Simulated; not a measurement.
An input:

Input:
```yaml
crystal:
  lattice:
    - [4.4022101195, 0.0, 0.0]
    - [0.0, 4.4022101195, 0.0]
    - [0.0, 0.0, 4.4022101195]
  atoms:
    - { symbol: Cs, position: [0.0, 0.0, 0.0] }
    - { symbol: I, position: [0.5, 0.5, 0.5] }
kpoints:
  mp_grid: { grid: [6, 6, 6] }
basis: { xc_grid: 2 }
hamiltonian:
  xc: lda
  pseudopotentials: { kind: paw }
scf:
  occupations: { method: gaussian, width: 0.01 }
relax:
  f_tol: 0.002
  max_steps: 60
  cell: { stress_tol: 0.004 }
output: { eigenvalues: true }
```

### Question
How many symmetry operations and irreducible k-points will the run report?

### Answer
48 operations, 20 of 216 k-points.

### Question
With a cutoff of 420 eV, how many plane waves at Γ?

### Answer
1743.

It took very roughly 5 core-seconds on shared server cores.

Space group Pm-3m (CsCl type). Symmetry was held in the LDA relaxation. Scalar-relativistic: spin–orbit coupling is off unless named, which matters more the heavier the elements.

Potentials: the later of the program's two PAW sets.

The program is a plane-wave DFT code.
